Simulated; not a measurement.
# P started on an O site next to P started on an O site in monoclinic HfO2, 96 atoms, charge 0

Method: DFT, PBEsol, PAW, plane waves.

The input as it was run:

```yaml
crystal:
  lattice:
    - [10.192033, 0.000000, -0.028122]
    - [0.000000, 10.353053, 0.000000]
    - [-1.730651, 0.000000, 10.398275]
  atoms:
    - { symbol: Hf, position: [0.139866, 0.020288, 0.103865] }
    - { symbol: Hf, position: [0.137680, 0.022302, 0.602860] }
    - { symbol: Hf, position: [0.138905, 0.520462, 0.101077] }
    - { symbol: Hf, position: [0.142267, 0.520836, 0.605219] }
    - { symbol: Hf, position: [0.639315, 0.018395, 0.107001] }
    - { symbol: Hf, position: [0.640835, 0.022204, 0.609250] }
    - { symbol: Hf, position: [0.638787, 0.522378, 0.105228] }
    - { symbol: Hf, position: [0.638105, 0.519620, 0.605019] }
    - { symbol: Hf, position: [0.363073, 0.269098, 0.144204] }
    - { symbol: Hf, position: [0.364007, 0.270634, 0.645954] }
    - { symbol: Hf, position: [0.360868, 0.772167, 0.142852] }
    - { symbol: Hf, position: [0.360646, 0.767203, 0.644456] }
    - { symbol: Hf, position: [0.862397, 0.274123, 0.147527] }
    - { symbol: Hf, position: [0.858736, 0.274366, 0.646556] }
    - { symbol: Hf, position: [0.861450, 0.768267, 0.143765] }
    - { symbol: Hf, position: [0.860466, 0.772268, 0.645692] }
    - { symbol: Hf, position: [0.362578, 0.479924, 0.398333] }
    - { symbol: Hf, position: [0.363699, 0.477861, 0.897144] }
    - { symbol: Hf, position: [0.361280, 0.974334, 0.398949] }
    - { symbol: Hf, position: [0.361809, 0.977065, 0.893878] }
    - { symbol: Hf, position: [0.863068, 0.480928, 0.397343] }
    - { symbol: Hf, position: [0.861718, 0.479100, 0.899163] }
    - { symbol: Hf, position: [0.861937, 0.974824, 0.396123] }
    - { symbol: Hf, position: [0.861332, 0.980020, 0.894857] }
    - { symbol: Hf, position: [0.141511, 0.226180, 0.352281] }
    - { symbol: Hf, position: [0.136335, 0.228313, 0.852020] }
    - { symbol: Hf, position: [0.137734, 0.730295, 0.350887] }
    - { symbol: Hf, position: [0.139566, 0.730655, 0.856369] }
    - { symbol: Hf, position: [0.635670, 0.229108, 0.354940] }
    - { symbol: Hf, position: [0.639282, 0.226967, 0.854290] }
    - { symbol: Hf, position: [0.637892, 0.730956, 0.355487] }
    - { symbol: Hf, position: [0.639812, 0.726814, 0.853379] }
    - { symbol: O, position: [0.031871, 0.168419, 0.170582] }
    - { symbol: O, position: [0.035003, 0.169482, 0.669060] }
    - { symbol: O, position: [0.037696, 0.670451, 0.169220] }
    - { symbol: O, position: [0.036018, 0.667569, 0.672325] }
    - { symbol: O, position: [0.537446, 0.168915, 0.171434] }
    - { symbol: O, position: [0.536285, 0.169103, 0.673500] }
    - { symbol: O, position: [0.534549, 0.670447, 0.167762] }
    - { symbol: O, position: [0.533915, 0.665414, 0.669190] }
    - { symbol: O, position: [0.465649, 0.418387, 0.080345] }
    - { symbol: O, position: [0.463776, 0.920950, 0.078875] }
    - { symbol: O, position: [0.466284, 0.919794, 0.579907] }
    - { symbol: O, position: [0.964599, 0.418564, 0.075775] }
    - { symbol: O, position: [0.960400, 0.417088, 0.580094] }
    - { symbol: O, position: [0.966385, 0.916926, 0.080979] }
    - { symbol: O, position: [0.965080, 0.918078, 0.584414] }
    - { symbol: O, position: [0.465861, 0.330481, 0.330453] }
    - { symbol: O, position: [0.462987, 0.333506, 0.830958] }
    - { symbol: O, position: [0.465283, 0.829742, 0.329434] }
    - { symbol: O, position: [0.463039, 0.832701, 0.832295] }
    - { symbol: O, position: [0.970091, 0.327861, 0.327528] }
    - { symbol: O, position: [0.961345, 0.330877, 0.828813] }
    - { symbol: O, position: [0.966712, 0.832782, 0.326924] }
    - { symbol: O, position: [0.965540, 0.831277, 0.833167] }
    - { symbol: O, position: [0.035436, 0.079718, 0.421128] }
    - { symbol: O, position: [0.035890, 0.078376, 0.921612] }
    - { symbol: O, position: [0.034633, 0.582728, 0.418866] }
    - { symbol: O, position: [0.033921, 0.578746, 0.918149] }
    - { symbol: O, position: [0.537435, 0.079096, 0.422176] }
    - { symbol: O, position: [0.534311, 0.081027, 0.919138] }
    - { symbol: O, position: [0.536659, 0.580138, 0.418892] }
    - { symbol: O, position: [0.536326, 0.580539, 0.916876] }
    - { symbol: O, position: [0.224952, 0.377712, 0.239370] }
    - { symbol: O, position: [0.223002, 0.379707, 0.740772] }
    - { symbol: O, position: [0.222241, 0.878430, 0.236120] }
    - { symbol: O, position: [0.222402, 0.878529, 0.738857] }
    - { symbol: O, position: [0.724732, 0.381986, 0.237952] }
    - { symbol: O, position: [0.725495, 0.379581, 0.742216] }
    - { symbol: O, position: [0.722126, 0.880570, 0.240500] }
    - { symbol: O, position: [0.722237, 0.876940, 0.740378] }
    - { symbol: O, position: [0.276975, 0.129150, 0.008733] }
    - { symbol: O, position: [0.277380, 0.126643, 0.510261] }
    - { symbol: O, position: [0.278438, 0.630694, 0.010118] }
    - { symbol: O, position: [0.276789, 0.626979, 0.509485] }
    - { symbol: O, position: [0.776614, 0.127870, 0.010973] }
    - { symbol: O, position: [0.778884, 0.128068, 0.510208] }
    - { symbol: O, position: [0.776544, 0.632612, 0.008306] }
    - { symbol: O, position: [0.779934, 0.631053, 0.512974] }
    - { symbol: O, position: [0.275048, 0.122571, 0.264312] }
    - { symbol: O, position: [0.279717, 0.121415, 0.760149] }
    - { symbol: O, position: [0.274527, 0.621790, 0.258989] }
    - { symbol: O, position: [0.275547, 0.619010, 0.762927] }
    - { symbol: O, position: [0.775811, 0.117186, 0.261102] }
    - { symbol: O, position: [0.773378, 0.123207, 0.759789] }
    - { symbol: O, position: [0.779201, 0.620258, 0.259649] }
    - { symbol: O, position: [0.775596, 0.622634, 0.760174] }
    - { symbol: O, position: [0.223455, 0.370929, 0.990242] }
    - { symbol: O, position: [0.222119, 0.872404, 0.490743] }
    - { symbol: O, position: [0.224805, 0.873426, 0.992353] }
    - { symbol: O, position: [0.722011, 0.368139, 0.489202] }
    - { symbol: O, position: [0.723794, 0.368037, 0.992278] }
    - { symbol: O, position: [0.724390, 0.871242, 0.487652] }
    - { symbol: O, position: [0.725777, 0.873295, 0.993060] }
    - { symbol: P, position: [0.465382, 0.419354, 0.581035] }
    - { symbol: P, position: [0.227069, 0.373065, 0.487978] }
  symmetry: { detect: false }
kpoints:
  mp_grid: { grid: [1, 1, 1], shift: [0.25, 0.25, 0.25] }
hamiltonian:
  xc: pbesol
scf:
  occupations: { method: fermi_dirac, width: 0.01 }
relax:
  f_tol: 0.03
  max_steps: 80
  escape_saddle: false
  adjacent_minimum: "off"
output:
  forces: true
  eigenvalues: true
  populations: true
```

Command:

```sh
dft run in.yaml --threads 4 --pin off --max-ram 61750MiB --runs-dir r --events-out ev --progress --plain --backend cuda --devices 0, --max-vram 37GiB
```

The program printed, less machine lines and repeats, with […] for rows cut from tables:

```
Pseudopotentials: kind: paw
Functional definition: PBEsol
  exchange = pbesol_x
  correlation = pbesol_c
Crystal: 96 atoms, lattice volume = 1096.708 Å³
Basis set: ecut = 420 eV, 21483 PW (Γ), exchange–correlation on 144×144×144 points (8 copies of the dense FFT grid, shifted against one another)
Bands: 729, of which v1, the nominal top of the filled ones, is band 607 counted from 1 (606 counted from 0)
Symmetry: 1 space group operations
k-points: 1
Non-local potential: Hf, projectors of the file, l = 0: 3, l = 1: 2, l = 2: 2, l = 3: 3
Non-local potential: O, projectors of the file, l = 0: 2, l = 1: 2, l = 2: 1
[…]
Initial density: superposition of atomic densities (neutral atoms: chi_scale 0, normalization atom), corrected by the library's trained network
Initial wavefunctions: pseudopotential atomic-orbital guess
Functional: x = pbesol(κ = 0.804, μ = 0.12345679012345678), c = pbesol(β = 0.046)
SCF iter   1: F=—  HF=-535548.198529 eV  |F-HF|=—  |Δ(HF+E_count)|=         —  Δρ=1.92e-2  dr2=4.77e0  ethr=1.77e-3  ⟨swp⟩=6.0  Hψ=2238  notcnv=0  defer=112
[…]
SCF iter   2: F=—  HF=-535547.126237 eV  |F-HF|=—  |Δ(HF+E_count)|=    1.07e0  Δρ=4.59e-3  dr2=5.09e-1  ethr=3.93e-4  ⟨swp⟩=3.0  Hψ=1007  notcnv=0  defer=116
[…]
SCF 1 converged in 8 iterations: F = -535547.016295 eV  dr2 = 7.22e-6
[…]
relax step   1: F+E_penalty+E_count = -535547.01629476 eV  Δ(F+E_penalty+E_count) = +0.000e0 eV  max|allowed force component| = 1.287e1 eV/Å  Δτ_max = 0.0000 Å  (8 SCF iters, dr2 threshold 2.25e-5 eV, accepted)
Initial density: handed on by an earlier stage of this run
Initial wavefunctions: those handed on with the density
[…]
[…]
SCF 2 converged in 7 iterations: F = -535553.550170 eV  dr2 = 2.07e-5
relax step   2: F+E_penalty+E_count = -535553.55016957 eV  Δ(F+E_penalty+E_count) = -6.534e0 eV  max|allowed force component| = 6.211e0 eV/Å  Δτ_max = 0.1949 Å  (7 SCF iters, dr2 threshold 1.00e-4 eV, accepted)
[…]
relax step   3: F+E_penalty+E_count = -535557.04238312 eV  Δ(F+E_penalty+E_count) = -3.492e0 eV  max|allowed force component| = 2.415e0 eV/Å  Δτ_max = 0.1949 Å  (6 SCF iters, dr2 threshold 1.00e-4 eV, accepted)
[…]
relax step   4: F+E_penalty+E_count = -535557.72354401 eV  Δ(F+E_penalty+E_count) = -6.812e-1 eV  max|allowed force component| = 2.002e0 eV/Å  Δτ_max = 0.2000 Å  (5 SCF iters, dr2 threshold 1.00e-4 eV, accepted)
[…]
relax step   5: F+E_penalty+E_count = -535558.31116879 eV  Δ(F+E_penalty+E_count) = -5.876e-1 eV  max|allowed force component| = 3.763e-1 eV/Å  Δτ_max = 0.1948 Å  (6 SCF iters, dr2 threshold 1.00e-4 eV, accepted)
[…]
relax step   6: F+E_penalty+E_count = -535558.47253453 eV  Δ(F+E_penalty+E_count) = -1.614e-1 eV  max|allowed force component| = 2.073e-1 eV/Å  Δτ_max = 0.2000 Å  (7 SCF iters, dr2 threshold 8.85e-6 eV, accepted)
[…]
SCF 7 converged in 7 iterations: F = -535558.495613 eV  dr2 = 6.80e-7
relax step   7: F+E_penalty+E_count = -535558.49561323 eV  Δ(F+E_penalty+E_count) = -2.308e-2 eV  max|allowed force component| = 9.178e-2 eV/Å  Δτ_max = 0.0469 Å  (7 SCF iters, dr2 threshold 2.69e-6 eV, accepted)
[…]
preconditioner: auto → Resta (q_TF=auto, 2.775 Å⁻¹)  ε∞=5.5  [insulator: Δε(μ)=1.609 eV  Ē_g=17.952 eV  σ=0.010 eV  W_gap=1.00  n_scr=410 (ndim 8)  ℏωp=38.0 eV  f_vac=0.064  D(μ)=0.00/eV (n_scr^D=0)  ε∞_Penn≈5.5]
[…]
SCF 8 converged in 6 iterations: F = -535558.499786 eV  dr2 = 8.62e-7
relax step   8: F+E_penalty+E_count = -535558.49978578 eV  Δ(F+E_penalty+E_count) = -4.173e-3 eV  max|allowed force component| = 6.327e-2 eV/Å  Δτ_max = 0.0214 Å  (6 SCF iters, dr2 threshold 1.65e-6 eV, accepted)
[…]
preconditioner: auto → Resta (q_TF=auto, 2.775 Å⁻¹)  ε∞=5.5  [insulator: Δε(μ)=1.606 eV  Ē_g=17.952 eV  σ=0.010 eV  W_gap=1.00  n_scr=410 (ndim 8)  ℏωp=38.0 eV  f_vac=0.064  D(μ)=0.00/eV (n_scr^D=0)  ε∞_Penn≈5.5]
[…]
SCF iter   6: F=—  HF=-535558.500856 eV  |F-HF|=—  |Δ(HF+E_count)|=   1.27e-7  Δρ=3.92e-6  dr2=1.74e-7  ethr=8.73e-11  ⟨swp⟩=2.0  Hψ=1189  notcnv=0  defer=118
SCF iter   7: F=-535558.500856 eV  HF=-535558.500856 eV  |F-HF|=2.21e-9  |Δ(HF+E_count)|=   8.38e-9  Δρ=1.21e-6  dr2=1.87e-8  ethr=8.24e-12  ⟨swp⟩=9.0  Hψ=3086  notcnv=0
SCF 9 converged in 7 iterations: F = -535558.500856 eV  dr2 = 1.87e-8
relax step   9: F+E_penalty+E_count = -535558.50085567 eV  Δ(F+E_penalty+E_count) = -1.070e-3 eV  max|allowed force component| = 1.531e-2 eV/Å  Δτ_max = 0.0077 Å  (7 SCF iters, accepted)
SCF converged after 7 iterations
Free energy (F): -535558.500856 eV
Harris-Foulkes:  -535558.500856 eV  (|F-HF|=2.21e-9)
Internal energy: -535558.500856 eV  (E = F + TS)
E sigma→0 (E₀):  -535558.500856 eV
Fermi energy:    17.172349 eV
--- Per-component energies (eV) ---
  E_band       = 472.048850
  E_kinetic    = 24546.228912
  E_local      = -197106.618748  (includes V_loc(G=0)·N_el)
  E_nonlocal   = -36514.782308
  E_hartree    = 90390.622097
  E_xc         = -14186.607695
  E_vxc        = -14459.378979  (∫ρ·V_xc dr)
  E_paw        = -228393.800423  (= ΣΔE_a)
  E_vpaw       = 43225.200980  (= ΣTr[D̂ρ^β])
  E_aug_tail   = 0.153228  (compensation charges beyond the density's cutoff)
  E_ewald      = -174336.010891
  E_core_change = 42.314973  (= ΣΔE_core)
  E_smearing   = -0.000000  (= −TS)
  E_closure    = 0.000000  (closes the sum)
  Σ components = -535558.500856   (vs F -535558.500856, Δ=0.00e0)
--- Forces (eV/Å), atoms counted from 1 ---
  atom   1  Hf    -0.00106177     0.00846334     0.00415135
  atom   2  Hf     0.00488451     0.00447458    -0.00604290
  atom   3  Hf     0.00105173    -0.00338032     0.00356560
[…]
  atom  94  O      0.00280546     0.00304034     0.00041177
  atom  95  P      0.01517472     0.00491138    -0.00325179
  atom  96  P      0.00302365    -0.01375819    -0.00452274
  max |Σ_I F_I| component: 3.29e-5 eV/Å
--- Band table (eV) ---
  k-point 0: bands = ["-45.9809", "-45.9360", "-45.9229", "-45.9012", "-45.8981", "-45.8843", "-45.8725", "-45.8694", "-45.8671", "-45.8631", "-45.8612", "-45.8597", "-45.8550", "-45.8523", "-45.8265", "-45.8101", "-45.8048", "-45.8031", "-45.7936", "-45.7808", "-45.7748", "-45.7611", "-45.7590", "-45.7507", "-45.7461", "-45.7375", "-45.7134", "-45.6742", "-45.6410", "-45.4737", "-45.4633", "-45.3 …
--- Relaxed structure (9 steps of the walk, 9 accepted, 0 SCFs on fresh bases) ---
  F+E_penalty+E_count = -535558.50085567 eV   max|allowed force component| = 1.531e-2 eV/Å
  atoms:
    - { symbol: Hf, position: [0.1397217710915933, 0.018097857387355584, 0.10167453078435203] }
    - { symbol: Hf, position: [0.13352207043840875, 0.01571322770917482, 0.6052571942586894] }
    - { symbol: Hf, position: [0.1387355199673587, 0.5201724391771841, 0.09984071791681287] }
    - { symbol: Hf, position: [0.13905509628841578, 0.5318629506596289, 0.6161777891812882] }
    - { symbol: Hf, position: [0.6394162822452687, 0.020690644523667055, 0.10255130918193478] }
    - { symbol: Hf, position: [0.642587021284711, 0.019732350064510407, 0.6024076279319638] }
    - { symbol: Hf, position: [0.638165929279713, 0.5203279491874326, 0.10232903886956568] }
    - { symbol: Hf, position: [0.6539818093153614, 0.527870796518961, 0.6017022562186083] }
    - { symbol: Hf, position: [0.3627237874630921, 0.271644540729852, 0.1395945846880438] }
    - { symbol: Hf, position: [0.3646449142023868, 0.23098265531766257, 0.6717037150135181] }
    - { symbol: Hf, position: [0.36171856609197445, 0.7704947983927342, 0.14469510403004748] }
    - { symbol: Hf, position: [0.3615420265846799, 0.7726237409915138, 0.6434366104959507] }
    - { symbol: Hf, position: [0.8615832216868577, 0.27321230855356443, 0.14548568773537796] }
    - { symbol: Hf, position: [0.8623809422053703, 0.2715693328919902, 0.6459489882092347] }
    - { symbol: Hf, position: [0.8621771226583755, 0.7694639791018918, 0.14454393484595654] }
    - { symbol: Hf, position: [0.8602847601987726, 0.774932458726124, 0.6475182476568706] }
    - { symbol: Hf, position: [0.37658471129306387, 0.49234921014459415, 0.36737219872612786] }
    - { symbol: Hf, position: [0.3610967125917849, 0.4745063977247728, 0.8877787153740008] }
    - { symbol: Hf, position: [0.3625491281244227, 0.9764833726846932, 0.39636986439972033] }
    - { symbol: Hf, position: [0.3641743152354052, 0.972796159904092, 0.8997197081124371] }
    - { symbol: Hf, position: [0.8680482553294658, 0.479238336992808, 0.3965441835194726] }
    - { symbol: Hf, position: [0.860002321054962, 0.47897459993109687, 0.8957182636451012] }
    - { symbol: Hf, position: [0.858889788276401, 0.9790200993022293, 0.39350658762488766] }
    - { symbol: Hf, position: [0.8601837363394502, 0.9785665065382261, 0.8967369415240566] }
    - { symbol: Hf, position: [0.13609419568555436, 0.21334971244555398, 0.34439888610679464] }
    - { symbol: Hf, position: [0.13307795399564804, 0.23059992104201849, 0.8581740785290938] }
    - { symbol: Hf, position: [0.13638041626134084, 0.7311393776289441, 0.35420562518872684] }
    - { symbol: Hf, position: [0.13727623167360792, 0.7304896412242456, 0.8571125658165685] }
    - { symbol: Hf, position: [0.6404740997680435, 0.2286057276741266, 0.3520626100382976] }
    - { symbol: Hf, position: [0.6433534152371674, 0.2279092250616309, 0.8581855133002184] }
    - { symbol: Hf, position: [0.6437407098143462, 0.7323934567243326, 0.35057549121928866] }
    - { symbol: Hf, position: [0.6383213342365736, 0.727838461576761, 0.8528427678406285] }
    - { symbol: O, position: [0.03472759191569303, 0.16655897057612443, 0.16492322491544906] }
    - { symbol: O, position: [0.03515010046410362, 0.17101938566482636, 0.6681963916252708] }
    - { symbol: O, position: [0.03393374642240923, 0.6667241842278712, 0.1690509177653985] }
    - { symbol: O, position: [0.03453771143425831, 0.6805374244674649, 0.6719800287575228] }
    - { symbol: O, position: [0.539448397983426, 0.17022733622358582, 0.165907263334927] }
    - { symbol: O, position: [0.5451372424200107, 0.16983936898313623, 0.6699944335826409] }
    - { symbol: O, position: [0.5368202102673882, 0.6701644213103575, 0.16689937580754663] }
    - { symbol: O, position: [0.5459172419547886, 0.6786759427752459, 0.6638731882671135] }
    - { symbol: O, position: [0.46177927454056056, 0.4252678280242088, 0.079947030957076] }
    - { symbol: O, position: [0.46453356432990106, 0.9205237206420783, 0.08295986986716468] }
    - { symbol: O, position: [0.46529100525916195, 0.9211593147812333, 0.5815235778983432] }
    - { symbol: O, position: [0.9636618339004097, 0.41897690914741753, 0.07857502489135222] }
    - { symbol: O, position: [0.9614887010105047, 0.4260270910273196, 0.5864038012655407] }
    - { symbol: O, position: [0.9642776014207926, 0.9181168776389799, 0.08112878638859607] }
    - { symbol: O, position: [0.9580439978924817, 0.9223041802830317, 0.5792826045588355] }
    - { symbol: O, position: [0.47147968616121677, 0.3345861723024063, 0.3224140496607742] }
    - { symbol: O, position: [0.45861405566495606, 0.3041629843218738, 0.8548735513408972] }
    - { symbol: O, position: [0.46465451018833015, 0.8263351253031407, 0.3309967256635449] }
    - { symbol: O, position: [0.46336183413411225, 0.8245840488157886, 0.8331550190832541] }
    - { symbol: O, position: [0.9704624427644544, 0.33126446765107287, 0.3291852546846646] }
    - { symbol: O, position: [0.9560405913519033, 0.32526279450377726, 0.8340140722597329] }
    - { symbol: O, position: [0.9607266884478601, 0.8307930435432858, 0.3298335598498908] }
    - { symbol: O, position: [0.9620377203366843, 0.8320282176352958, 0.832372911921352] }
    - { symbol: O, position: [0.0341465772265737, 0.07683173506075083, 0.4180006084300603] }
    - { symbol: O, position: [0.03463407916833615, 0.07708536769093823, 0.9205010719964024] }
    - { symbol: O, position: [0.034724284824503716, 0.5859322278310704, 0.42527979879548644] }
    - { symbol: O, position: [0.035364914323664676, 0.5780320075753228, 0.9159424845225335] }
    - { symbol: O, position: [0.53646190317199, 0.0814171501352347, 0.41835551125634635] }
    - { symbol: O, position: [0.5410554864879978, 0.07009170091495288, 0.9146487808999518] }
    - { symbol: O, position: [0.5528813258564136, 0.5789802597985347, 0.41633583363151583] }
    - { symbol: O, position: [0.5396091412739594, 0.5731618299444726, 0.9118205176940786] }
    - { symbol: O, position: [0.2270047515253053, 0.37972816403721715, 0.22937027278074862] }
    - { symbol: O, position: [0.2101941231370857, 0.37707162349760515, 0.7518017909813207] }
    - { symbol: O, position: [0.2243270665877372, 0.879168412267954, 0.24023599569647214] }
    - { symbol: O, position: [0.22444977791333215, 0.8769059746201199, 0.7405700022187789] }
    - { symbol: O, position: [0.7269863861534374, 0.3794481807583272, 0.23947741345554888] }
    - { symbol: O, position: [0.7196723452017459, 0.38115547812781075, 0.740240273582322] }
    - { symbol: O, position: [0.7229796452998871, 0.8800257985118425, 0.2383650332157964] }
    - { symbol: O, position: [0.7228223697934106, 0.88052444444795, 0.7408762076175379] }
    - { symbol: O, position: [0.2763660524779915, 0.12738683565330297, 0.010673966509616523] }
    - { symbol: O, position: [0.277164240497299, 0.11186980891347259, 0.5149758091886459] }
    - { symbol: O, position: [0.27724424623808647, 0.628182899215042, 0.007678402366837442] }
    - { symbol: O, position: [0.27316048393735304, 0.6467352677848719, 0.5025392704156663] }
    - { symbol: O, position: [0.776997296726975, 0.1300249295173478, 0.009994273440224483] }
    - { symbol: O, position: [0.7771855239271812, 0.13050484082162447, 0.5083107052198953] }
    - { symbol: O, position: [0.7762019524059747, 0.6279727430610864, 0.008044274884009998] }
    - { symbol: O, position: [0.7842561292567114, 0.6345126694122948, 0.5085027666027918] }
    - { symbol: O, position: [0.2794101126866115, 0.11862407144134994, 0.25822214979517183] }
    - { symbol: O, position: [0.26332602510930003, 0.10865231902253888, 0.7697659349195655] }
    - { symbol: O, position: [0.27290516533007203, 0.6270938758657647, 0.25159123393607324] }
    - { symbol: O, position: [0.27243410181318806, 0.6289869195130198, 0.7648542918028178] }
    - { symbol: O, position: [0.7784527151357239, 0.12123811211880746, 0.25870766945153595] }
    - { symbol: O, position: [0.7789508450884084, 0.11999550196888606, 0.7593006449392964] }
    - { symbol: O, position: [0.7777684485943438, 0.6202009207491923, 0.2581890650868698] }
    - { symbol: O, position: [0.7809568946963452, 0.6217165460042988, 0.7585841106688077] }
    - { symbol: O, position: [0.22364495404853346, 0.36975240428758144, 0.9902507777555211] }
    - { symbol: O, position: [0.21944883456324593, 0.8745861913367595, 0.4895604487662506] }
    - { symbol: O, position: [0.22427231978315315, 0.8698353612058783, 0.9920301649354211] }
    - { symbol: O, position: [0.7248962900671969, 0.3722876363988289, 0.4897499304667776] }
    - { symbol: O, position: [0.7235977142447205, 0.37013610166199057, 0.9913017620349921] }
    - { symbol: O, position: [0.7214330644232708, 0.8726995896755168, 0.48873698555885015] }
    - { symbol: O, position: [0.7239733339218078, 0.8686832468759932, 0.990445785930961] }
    - { symbol: P, position: [0.41642958475006664, 0.45273249546206523, 0.6186522018959729] }
    - { symbol: P, position: [0.24701857614608017, 0.37285931042949105, 0.4985497743220043] }
--- Löwdin populations: 96 sites ---
  site symbol       q [e]
     0     Hf     24.6411
     1     Hf     24.6347
[…]
    94      P      5.1231
    95      P      5.1035
  spilling = 0.002607 (of n_electrons = 1214.000000)
```

Absolute energies hang on the potentials; compare differences alone.


Time: 42 s of wall time on one NVIDIA H100 with 4 processor threads, on a host shared with other runs; peak host memory 1.5 GiB.
